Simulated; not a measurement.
ZnPt:
```
ZnPt
1.0
    2.87695     0.00000     0.00000
    0.00000     2.87695     0.00000
    0.00000     0.00000     3.52649
Zn Pt
1 1
Direct
  0.50000   0.50000   0.50000
  0.00000   0.00000   0.00000
```

Relaxed with PBE. Special points in fractions of this cell's reciprocal vectors: Γ (0.000, 0.000, 0.000); X (0.000, 0.500, 0.000); M (0.500, 0.500, 0.000); Z (0.000, 0.000, 0.500); R (0.000, 0.500, 0.500); A (0.500, 0.500, 0.500).

Problem. List the band energies nearest the Fermi level at these points for PBE (plane waves, PAW).

Solution. In eV from the Fermi level; about four levels below and three above (degenerate sets whole), none deeper than 8.9 eV; points with the same levels are listed once.

```tsv
k	below	above
Γ	-3.90 -1.48 -1.48 -0.93	2.47 8.34 8.34
X	-4.15 -4.08 -2.58 -1.57	1.14 9.07 9.66
M	-2.52 -2.52 -0.33 -0.33	0.18 5.00 5.46
Z	-2.35 -2.35 -1.87 -0.99	12.29 13.57 13.57
R	-1.78 -1.55 -1.22 -1.18	3.04 4.11 13.47
A	-5.52 -4.97 -4.97 -1.26	0.19 2.71 5.12 5.12
```

Space group P4/mmm (L1₀ or tetragonal B2). The workflow started from a Materials Project entry (that database holds measured and hypothetical structures alike); the Crystallography Open Database files this formula in space group No. 123, but the cells were not matched. Whether it is the stable phase at ambient conditions was not checked. Symmetry was held in the PBE relaxation; of distortions, only those at the zone centre were tested. The run is not spin-polarised. Spin–orbit coupling is left out wherever it is not named.

Potentials: the later of the program's two PAW sets.
